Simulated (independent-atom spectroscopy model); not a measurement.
Electron-excited X-ray lines of Li₃Rh

Material: Li₃Rh, density 3.815 g/cm³ (from a DFT-relaxed cell). Calculated thin-foil intensities (RBEB ionisation, xraylib yields and rates) for an ideal detector. Only a fixed set of main lines is modelled (Kα, Kβ; from Sc Lℓ, Lη, Lα, Lβ1-4,6,15, Lγ1-3; from Gd Mα and Mβ, which are rough), and Siegbahn partners within 80 eV are merged at their weighted mean. Lines under 0.5 % are left out.

Conditions: 60 keV beam, spectrum up to 40 keV.

| energy (keV) | assignment | relative intensity |
| --- | --- | --- |
| 2.377 | Rh Lℓ | 3.7 |
| 2.519 | Rh Lη | 1.1 |
| 2.696 | Rh Lα1,2 | 100.0 |
| 2.834 | Rh Lβ1 | 36.2 |
| 2.906 | Rh Lβ3,4 | 8.3 |
| 2.923 | Rh Lβ6 | 0.69 |
| 3.001 | Rh Lβ2,15 | 6.7 |
| 3.144 | Rh Lγ1 | 2.5 |
| 3.364 | Rh Lγ2,3 | 1.4 |
| 20.074 | Rh Kα2 | 6.7 |
| 20.216 | Rh Kα1 | 12.7 |
| 22.715 | Rh Kβ1,3 | 3.4 |
| 23.172 | Rh Kβ2 | 0.56 |

No peak is listed for Li: its lines are not excited, lie outside the range or fall under the cut.
